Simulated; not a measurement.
### Question
Monolayer Bi (flat triangular-type, P6/mmm in the vacuum cell, 1 atoms) is relaxed with the unnamed program at the r²SCAN+D4 level (PAW). What in-plane lattice constant results?

### Answer
a = 3.267 Å.

Electronic character: metallic. Work function: 4.50 eV. Gap with spin–orbit coupling: none.

The layer was typed in or built on a layer type; whether it exists free-standing was not checked. It is flat by the symmetry kept. The cell was relaxed with r²SCAN+D4 under the symmetry of its start; its stability against distortions is not shown here. The pairwise dispersion correction was not fitted to metals. Scalar-relativistic: spin–orbit coupling is off unless named, which matters more the heavier the elements.

Potentials: the later of the program's two PAW sets.
